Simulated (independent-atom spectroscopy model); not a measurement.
**X-ray reflectivity of MgO / VO₂ / Be / TiN / Al₂O₃**

Simulated: specular X-ray reflectivity by Parratt recursion with Névot-Croce roughness and Henke factors; no beam divergence or background; θ is the grazing angle of incidence, not 2θ. Photon energy 17479.3 eV; layers from the top.

| layer | density (g/cm³) | thickness (nm) | roughness of its top (nm) |
| --- | --- | --- | --- |
| MgO | 3.5 | 16.7 | 0.64 |
| VO₂ | 4.03 | 2.17 | 0.72 |
| Be | 1.71 | 2.52 | 0.37 |
| TiN | 5.06 | 13.9 | 0.32 |
| Al₂O₃ | 3.95 | substrate | 0.4 |

(θ (°), log₁₀ R): (0.060, 0.00), (0.070, 0.00), (0.080, 0.00), (0.090, 0.00), (0.100, 0.00), (0.110, 0.00), (0.120, -0.01), (0.130, -0.05), (0.140, -0.66), (0.150, -0.37), (0.160, -0.55), (0.170, -1.13), (0.180, -2.10), (0.190, -1.53), (0.200, -1.39), (0.210, -1.45), (0.220, -1.53), (0.230, -1.61), (0.240, -1.80), (0.250, -2.19), (0.260, -2.69), (0.270, -2.34), (0.280, -1.99), (0.290, -1.87), (0.300, -1.90), (0.310, -2.04), (0.320, -2.26), (0.330, -2.56), (0.340, -2.96), (0.350, -3.34), (0.360, -3.09), (0.370, -2.69), (0.380, -2.45), (0.390, -2.35), (0.400, -2.37), (0.410, -2.50), (0.420, -2.75), (0.430, -3.13), (0.440, -3.58), (0.450, -3.70), (0.460, -3.44), (0.470, -3.20), (0.480, -3.04), (0.490, -2.95), (0.500, -2.94), (0.510, -3.03), (0.520, -3.23), (0.530, -3.55), (0.540, -3.87), (0.550, -3.86), (0.560, -3.69), (0.570, -3.59), (0.580, -3.59), (0.590, -3.63), (0.600, -3.70), (0.610, -3.81), (0.620, -3.99), (0.630, -4.31), (0.640, -4.64), (0.650, -4.46)

The reflectivity stays below one half from 0.14° on. Away from its ends the grid shows 7 minima deeper than 0.02 in log₁₀ R, and log₁₀ R is -4.5 at 0.65°.
